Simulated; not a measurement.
Input:

Input:
```yaml
crystal:
  lattice:
    - [0.0, 4.5226362371, 4.7738281343]
    - [2.7015221169, 0.0, 4.7738281343]
    - [2.7015221169, 4.5226362371, 0.0]
  atoms:
    - { symbol: In, position: [0.0778688785, 0.4221311215, 0.0778688785] }
    - { symbol: In, position: [0.4221311215, 0.0778688785, 0.4221311215] }
    - { symbol: In, position: [0.1721311215, 0.8278688785, 0.1721311215] }
    - { symbol: In, position: [0.8278688785, 0.1721311215, 0.8278688785] }
    - { symbol: W, position: [0.75, 0.75, 0.75] }
    - { symbol: W, position: [0.5, 0.5, 0.5] }
kpoints:
  mp_grid: { grid: [10, 10, 10] }
hamiltonian:
  xc: r2scan
  pseudopotentials: { paw: { folder: ./paw }, kind: paw }
scf:
  occupations: { method: gaussian, width: 0.1 }
relax:
  f_tol: 0.002
  max_steps: 60
  cell: { stress_tol: 0.015 }
output: { eigenvalues: true }
```

Output (shortened):

```
Pseudopotential: In, paw, valence charge 13
Pseudopotential: W, paw, valence charge 14
Functional definition: r2SCAN
Crystal: 6 atoms, lattice volume = 116.653 Å³
Basis set: ecut = 500 eV, 2933 PW (Γ), exchange–correlation on 192×180×160 points (64 copies of the dense FFT grid, shifted against one another)
Bands: 48, of which v1, the nominal top of the filled ones, is band 40 counted from 1 (39 counted from 0)
Symmetry: 8 space group operations
Space group: Fddd (ITA 70), of the structure as read, at distance tolerance 4.9e-5 Å
k-points: 171 of 1000
SCF iter   1: F=—  HF=-43241.300673 eV  |F-HF|=—  |Δ(HF+E_count)|=         —  Δρ=5.52e-2  dr2=5.77e0  dr2_τ=2.97e-1  ethr=3.10e-3  ⟨swp⟩=6.8  Hψ=30573  notcnv=0  defer=3
preconditioner: auto → Kerker (q_TF=auto, 2.562 Å⁻¹)
SCF iter   2: F=—  HF=-43240.464807 eV  |F-HF|=—  |Δ(HF+E_count)|=   8.36e-1  Δρ=2.43e-2  dr2=7.57e-1  dr2_τ=1.15e-1  ethr=3.10e-3  ⟨swp⟩=2.1  Hψ=11723  notcnv=0  defer=353
SCF iter   3: F=—  HF=-43240.437327 eV  |F-HF|=—  |Δ(HF+E_count)|=   2.75e-2  Δρ=7.21e-3  dr2=4.15e-2  dr2_τ=1.54e-3  ethr=9.47e-4  ⟨swp⟩=2.3  Hψ=15154  notcnv=0  defer=353
SCF iter   4: F=—  HF=-43240.456150 eV  |F-HF|=—  |Δ(HF+E_count)|=   1.88e-2  Δρ=1.50e-3  dr2=4.59e-3  dr2_τ=8.28e-5  ethr=5.19e-5  ⟨swp⟩=2.0  Hψ=10223  notcnv=0  defer=353
SCF iter   5: F=—  HF=-43240.456807 eV  |F-HF|=—  |Δ(HF+E_count)|=   6.57e-4  Δρ=4.04e-4  dr2=2.74e-4  dr2_τ=4.39e-6  ethr=5.73e-6  ⟨swp⟩=2.9  Hψ=13703  notcnv=0  defer=353
SCF iter   6: F=—  HF=-43240.456910 eV  |F-HF|=—  |Δ(HF+E_count)|=   1.03e-4  Δρ=1.28e-4  dr2=2.12e-5  dr2_τ=1.02e-6  ethr=3.43e-7  ⟨swp⟩=3.0  Hψ=14496  notcnv=0  defer=353
SCF iter   7: F=—  HF=-43240.456999 eV  |F-HF|=—  |Δ(HF+E_count)|=   8.95e-5  Δρ=4.13e-5  dr2=4.02e-6  dr2_τ=7.03e-8  ethr=2.65e-8  ⟨swp⟩=2.7  Hψ=14129  notcnv=0  defer=353
SCF iter   8: F=-43240.457001 eV  HF=-43240.457001 eV  |F-HF|=1.02e-7  |Δ(HF+E_count)|=   1.60e-6  Δρ=8.47e-6  dr2=8.63e-8  dr2_τ=2.44e-9  ethr=1.25e-10  ⟨swp⟩=9.7  Hψ=37354  notcnv=0
SCF 1 converged in 8 iterations: F = -43240.457001 eV  dr2 = 8.63e-8
relax step   1: F+E_penalty+E_count = -43240.45700075 eV  Δ(F+E_penalty+E_count) = +0.000e0 eV  max|allowed force component| = 4.908e-3 eV/Å  Δτ_max = 0.0000 Å  P = +0.001 GPa  Ω = 116.653 Å³  (8 SCF iters, dr2 threshold 1.00e-7 eV, accepted)
Crystal: 6 atoms, lattice volume = 116.721 Å³
Basis set: ecut = 500 eV, 2941 PW (Γ), exchange–correlation on 192×180×160 points (64 copies of the dense FFT grid, shifted against one another)
iter 1 solved again at ethr=1.62e-7 eV; its pass at ethr=3.10e-3 eV (dr2=1.29e-4 eV) is discarded
SCF iter   1: F=—  HF=-43240.456389 eV  |F-HF|=—  |Δ(HF+E_count)|=         —  Δρ=3.48e-4  dr2=1.61e-4  dr2_τ=4.08e-4  ethr=1.62e-7  ⟨swp⟩=2.1  Hψ=33581  notcnv=0
preconditioner: auto → Kerker (q_TF=auto, 2.562 Å⁻¹)
SCF iter   2: F=—  HF=-43240.456859 eV  |F-HF|=—  |Δ(HF+E_count)|=   4.71e-4  Δρ=1.23e-4  dr2=1.18e-5  dr2_τ=2.71e-6  ethr=1.62e-7  ⟨swp⟩=2.0  Hψ=14728  notcnv=0
SCF iter   3: F=—  HF=-43240.456938 eV  |F-HF|=—  |Δ(HF+E_count)|=   7.89e-5  Δρ=6.45e-5  dr2=4.01e-6  dr2_τ=1.38e-7  ethr=1.47e-8  ⟨swp⟩=2.5  Hψ=13409  notcnv=0
SCF iter   4: F=—  HF=-43240.456940 eV  |F-HF|=—  |Δ(HF+E_count)|=   1.29e-6  Δρ=1.37e-5  dr2=2.09e-7  dr2_τ=4.84e-8  ethr=5.01e-9  ⟨swp⟩=2.8  Hψ=14319  notcnv=0
SCF iter   5: F=-43240.456940 eV  HF=-43240.456940 eV  |F-HF|=7.57e-9  |Δ(HF+E_count)|=   8.15e-8  Δρ=4.42e-6  dr2=2.39e-8  dr2_τ=4.16e-9  ethr=3.26e-11  ⟨swp⟩=5.2  Hψ=30449  notcnv=0
SCF 2 converged in 5 iterations: F = -43240.456940 eV  dr2 = 2.39e-8
relax step   2: F+E_penalty+E_count = -43240.45693962 eV  Δ(F+E_penalty+E_count) = +6.113e-5 eV  max|allowed force component| = 4.338e-3 eV/Å  Δτ_max = 0.0019 Å  P = -0.014 GPa  Ω = 116.721 Å³  energy of the carried Pulay correction = -8.044e-6 eV  (5 SCF …
Crystal: 6 atoms, lattice volume = 116.678 Å³
iter 1 solved again at ethr=4.99e-8 eV; its pass at ethr=3.10e-3 eV (dr2=3.99e-5 eV) is discarded
SCF iter   1: F=—  HF=-43240.456803 eV  |F-HF|=—  |Δ(HF+E_count)|=         —  Δρ=2.03e-4  dr2=5.11e-5  dr2_τ=1.31e-4  ethr=4.99e-8  ⟨swp⟩=2.2  Hψ=33541  notcnv=0
preconditioner: auto → Kerker (q_TF=auto, 2.562 Å⁻¹)
SCF iter   2: F=—  HF=-43240.456962 eV  |F-HF|=—  |Δ(HF+E_count)|=   1.59e-4  Δρ=6.90e-5  dr2=3.60e-6  dr2_τ=9.65e-7  ethr=4.99e-8  ⟨swp⟩=2.0  Hψ=14727  notcnv=0
SCF iter   3: F=—  HF=-43240.457040 eV  |F-HF|=—  |Δ(HF+E_count)|=   7.86e-5  Δρ=3.62e-5  dr2=1.20e-6  dr2_τ=4.64e-8  ethr=4.50e-9  ⟨swp⟩=2.3  Hψ=13100  notcnv=0
SCF iter   4: F=—  HF=-43240.457041 eV  |F-HF|=—  |Δ(HF+E_count)|=   3.37e-7  Δρ=7.44e-6  dr2=6.29e-8  dr2_τ=1.52e-8  ethr=1.50e-9  ⟨swp⟩=2.1  Hψ=10719  notcnv=0
SCF iter   5: F=—  HF=-43240.457041 eV  |F-HF|=—  |Δ(HF+E_count)|=   1.93e-8  Δρ=2.38e-6  dr2=5.38e-9  dr2_τ=1.15e-9  ethr=7.86e-11  ⟨swp⟩=2.9  Hψ=14805  notcnv=0
SCF iter   6: F=—  HF=-43240.457041 eV  |F-HF|=—  |Δ(HF+E_count)|=   3.65e-9  Δρ=8.08e-7  dr2=7.74e-10  dr2_τ=9.23e-11  ethr=6.73e-12  ⟨swp⟩=3.0  Hψ=15225  notcnv=0
SCF iter   7: F=—  HF=-43240.457041 eV  |F-HF|=—  |Δ(HF+E_count)|=  4.44e-10  Δρ=2.43e-7  dr2=8.13e-11  dr2_τ=1.83e-12  ethr=1.00e-12  ⟨swp⟩=3.0  Hψ=14806  notcnv=0
SCF iter   8: F=—  HF=-43240.457041 eV  |F-HF|=—  |Δ(HF+E_count)|=  6.55e-11  Δρ=8.46e-8  dr2=8.64e-12  dr2_τ=4.64e-13  ethr=1.00e-12  ⟨swp⟩=1.0  Hψ=8208  notcnv=0
SCF iter   9: F=-43240.457041 eV  HF=-43240.457041 eV  |F-HF|=7.28e-12  |Δ(HF+E_count)|=  7.28e-12  Δρ=3.68e-8  dr2=1.74e-12  dr2_τ=5.81e-14  ethr=1.00e-12  ⟨swp⟩=5.0  Hψ=29916  notcnv=0
SCF 3 converged in 9 iterations: F = -43240.457041 eV  dr2 = 1.74e-12
relax step   3: F+E_penalty+E_count = -43240.45704080 eV  Δ(F+E_penalty+E_count) = -4.005e-5 eV  max|allowed force component| = 6.477e-4 eV/Å  Δτ_max = 0.0009 Å  P = -0.001 GPa  Ω = 116.678 Å³  energy of the carried Pulay correction = -2.963e-6 eV  (9 SCF iters, accepted)
Crystal: 6 atoms, lattice volume = 116.678 Å³
Basis set: ecut = 500 eV, 2941 PW (Γ), exchange–correlation on 192×160×160 points (64 copies of the dense FFT grid, shifted against one another)
iter 1 solved again at ethr=1.86e-8 eV; its pass at ethr=3.10e-3 eV (dr2=1.49e-5 eV) is discarded
SCF iter   1: F=—  HF=-43240.456968 eV  |F-HF|=—  |Δ(HF+E_count)|=         —  Δρ=8.67e-7  dr2=8.92e-11  dr2_τ=9.20e-10  ethr=1.86e-8  ⟨swp⟩=3.1  Hψ=53816  notcnv=0
preconditioner: auto → Kerker (q_TF=auto, 2.562 Å⁻¹)
SCF iter   2: F=—  HF=-43240.457044 eV  |F-HF|=—  |Δ(HF+E_count)|=   7.63e-5  Δρ=4.71e-7  dr2=2.56e-11  dr2_τ=3.28e-11  ethr=1.00e-12  ⟨swp⟩=3.0  Hψ=16569  notcnv=0
SCF iter   3: F=-43240.457044 eV  HF=-43240.457044 eV  |F-HF|=1.46e-11  |Δ(HF+E_count)|=  3.71e-10  Δρ=6.42e-8  dr2=3.84e-12  dr2_τ=1.26e-12  ethr=1.00e-12  ⟨swp⟩=5.6  Hψ=36562  notcnv=0
SCF 4 converged in 3 iterations: F = -43240.457044 eV  dr2 = 3.84e-12
relax step   4: F+E_penalty+E_count = -43240.45704426 eV  Δ(F+E_penalty+E_count) = -3.456e-6 eV  max|allowed force component| = 6.471e-4 eV/Å  Δτ_max = 0.0000 Å  P = -0.001 GPa  Ω = 116.678 Å³  stress off target by 1.98e-3 GPa  SCF on the basis re-selected at …
basis re-selected at this cell: Δ(F+E_penalty+E_count) = -3.456e-6 eV, ΔP = +0.000 GPa vs the last step
the relaxation is at rest under the 8 symmetry operations that the run kept from its start: a minimum is not shown …
SCF converged after 3 iterations
Stability not checked: this state was not tested for a lower state beside it, because too few of the mixer's solves of this state at the end of the SCF gave a …
Free energy (F): -43240.457044 eV
Harris-Foulkes:  -43240.457044 eV  (|F-HF|=1.46e-11)
Internal energy: -43240.443893 eV  (E = F + TS)
E sigma→0 (E₀):  -43240.450468 eV
Entropy (-TS):   -0.013152 eV (-2.192 meV/atom)
Fermi energy:    15.192343 eV
--- Per-component energies (eV) ---
  E_band       = -220.303374
  E_kinetic    = 1721.979836
  E_local      = -4731.435739  (includes V_loc(G=0)·N_el)
  E_nonlocal   = 1260.010238
  E_hartree    = 1925.052881
  E_xc         = -1027.056203
  E_vxc        = -885.386712  (∫ρ·V_xc dr)
  E_paw        = -34157.430955  (= ΣΔE_a)
  E_vpaw       = -1488.913838  (= ΣTr[D̂ρ^β])
  E_aug_tail   = -0.000170  (compensation charges beyond the density's cutoff)
  E_vtau       = 53.337295  (kinetic-family band-sum trace: ∫τ·v_τ [+ j·A + Jᵃ·Aᵃ] dr)
  E_ewald      = -8234.249671
  E_core_change = 2.685891  (= ΣΔE_core)
  E_smearing   = -0.013152  (= −TS)
  E_closure    = 0.000000  (closes the sum)
  Σ components = -43240.457044   (vs F -43240.457044, Δ=0.00e0)
  [band-id]    e_kinetic+e_local+e_nonlocal+2·e_hartree+e_vxc+e_vpaw+e_augmentation_tail+e_vtau = -220.303328   (vs E_band -220.303374, Δ=4.56e-5)
--- Forces (eV/Å), atoms counted from 1 ---
  atom   1  In     0.00000000    -0.00064712     0.00000000
  atom   2  In     0.00000000     0.00064712     0.00000000
  atom   3  In     0.00000000     0.00064712     0.00000000
  atom   4  In     0.00000000    -0.00064712     0.00000000
  atom   5  W      0.00000000     0.00000000     0.00000000
  atom   6  W      0.00000000     0.00000000     0.00000000
  max |Σ_I F_I| component: 0.00e0 eV/Å
--- Stress (GPa, compression-positive) ---
       -0.001983       0.000000       0.000000
        0.000000      -0.001631       0.000000
        0.000000       0.000000       0.001691
  P = ⅓ Tr σ = -0.0006 GPa (-0.006 kbar)
--- Band table (eV; the first three rows and the last of 171) ---
  k-point 0: bands = ["-60.5180", "-60.5145", "-24.1362", "-24.1188", "-24.0825", "-24.0717", "-24.0230", "-24.0137", "0.1372", "0.1802", "0.2790", "0.4050", "0.4708", "0.4795", "0.5456", "0.5555", "0.5865", "0.5974", "0.6208", "0.6485", "0.6729", "0.6807", …
  k-point 1: bands = ["-60.5179", "-60.5145", "-24.1359", "-24.1186", "-24.0832", "-24.0723", "-24.0226", "-24.0138", "0.1382", "0.1942", "0.2570", "0.4300", "0.4349", "0.4554", "0.5398", "0.5624", "0.5688", "0.5711", "0.6024", "0.6504", "0.6709", "0.6934", …
  k-point 2: bands = ["-60.5177", "-60.5147", "-24.1350", "-24.1176", "-24.0859", "-24.0732", "-24.0215", "-24.0142", "0.1425", "0.2282", "0.2314", "0.3610", "0.4065", "0.4448", "0.5058", "0.5146", "0.5601", "0.5960", "0.6040", "0.6473", "0.6939", "0.7220", …
  k-point 170: bands = ["-60.5162", "-60.5162", "-24.1124", "-24.1124", "-24.0987", "-24.0987", "-24.0154", "-24.0154", "0.1447", "0.1447", "0.3480", "0.3480", "0.4304", "0.4304", "0.5264", "0.5264", "0.5929", "0.5929", "0.5993", "0.5993", "0.6916", "0.6916", …
--- Relaxed structure (3 steps of the walk, 2 accepted, 1 SCFs on fresh bases) ---
  F+E_penalty+E_count = -43240.45704426 eV   max|allowed force component| = 6.471e-4 eV/Å   (the final SCF, on the basis selected at the relaxed cell)
  cell:  # Å, volume = 116.6783 Å³
    - [0.0, 4.5246837315471975, 4.771531632547486]
    - [2.702177616624637, 0.0, 4.771531632547486]
    - [2.702177616624637, 4.5246837315471975, 0.0]
  atoms:
    - { symbol: In, position: [0.07777278541598828, 0.4222272145840118, 0.07777278541598814] }
    - { symbol: In, position: [0.42222721458401186, 0.07777278541598825, 0.42222721458401175] }
    - { symbol: In, position: [0.1722272145840119, 0.8277727854159883, 0.1722272145840117] }
    - { symbol: In, position: [0.8277727854159883, 0.1722272145840119, 0.8277727854159881] }
    - { symbol: W, position: [0.75, 0.75, 0.7500000000000002] }
    - { symbol: W, position: [0.5000000000000001, 0.5000000000000001, 0.4999999999999999] }
```

Cost: roughly 10 core-minutes on shared cores.

The start of the workflow was typed in or built on a structure type; neither database checked (COD, Materials Project) lists it. Whether it is the stable phase at ambient conditions was not checked. The r²SCAN relaxation kept the symmetry of its start; whether a distortion lowers the energy is not shown. The run is not spin-polarised. Its formation energy is positive at this level, so this hypothetical compound is unstable against separating into the elements. Spin–orbit coupling is left out wherever it is not named.

Potentials: the earlier of the program's two PAW sets. The files were generated under PBE; for other functionals the program regenerates the frozen cores, and for LDA and PBEsol the local potential too.

The program is a plane-wave DFT code.
